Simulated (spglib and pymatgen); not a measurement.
## MoN: a form to analyse

Space group P6₃/mmc (No. 194); a = b = 2.849 Å, c = 11.398 Å, α = β = 90.00°, γ = 120.00°

| atom | site | symmetry | x | y | z |
|---|---|---|---|---|---|
| Mo | 2b | -6m2 | 0.0000 | 0.0000 | 0.2500 |
| Mo | 2a | -3m. | 0.0000 | 0.0000 | 0.0000 |
| N | 4f | 3m. | 0.3333 | 0.6667 | 0.1302 |

**Question.** List the strongest reflections for neutron radiation (λ = 1.5401 Å).

**Answer.** Simulated powder pattern, neutron, λ = 1.5401 Å (kinematic, ideal powder, no thermal factors, coherent scattering alone; the 30 strongest lines at most, above 1 %, up to 2θ = 90°):

| 2θ (°) | d (Å) | I/Imax (%) | hkl |
|---|---|---|---|
| 31.36 | 2.850 | 1.9 | (0004) |
| 36.37 | 2.468 | 2.7 | (1 0 -1 0) |
| 37.24 | 2.412 | 44 | (1 0 -1 1) |
| 43.69 | 2.070 | 25 | (1 0 -1 3) |
| 48.76 | 1.865 | 100 | (1 0 -1 4) |
| 54.76 | 1.674 | 28 | (1 0 -1 5) |
| 65.43 | 1.425 | 84 | (1 1 -2 0)+(0008) |
| 69.03 | 1.359 | 8.4 | (1 0 -1 7) |
| 74.35 | 1.274 | 2.7 | (1 1 -2 4) |
| 77.23 | 1.234 | 2.7 | (1 0 -1 8)+(2 0 -2 0) |
| 77.77 | 1.227 | 14 | (2 0 -2 1) |
| 82.02 | 1.174 | 9.8 | (2 0 -2 3) |
| 85.00 | 1.140 | 1.7 | (1 1 -2 6)+(0 0 0 10) |
| 85.70 | 1.132 | 46 | (2 0 -2 4) |
| 86.22 | 1.127 | 18 | (1 0 -1 9) |

Structure: Materials Project mp-1078389, relaxed with DFT. By spglib and pymatgen, symprec 0.01 Å.
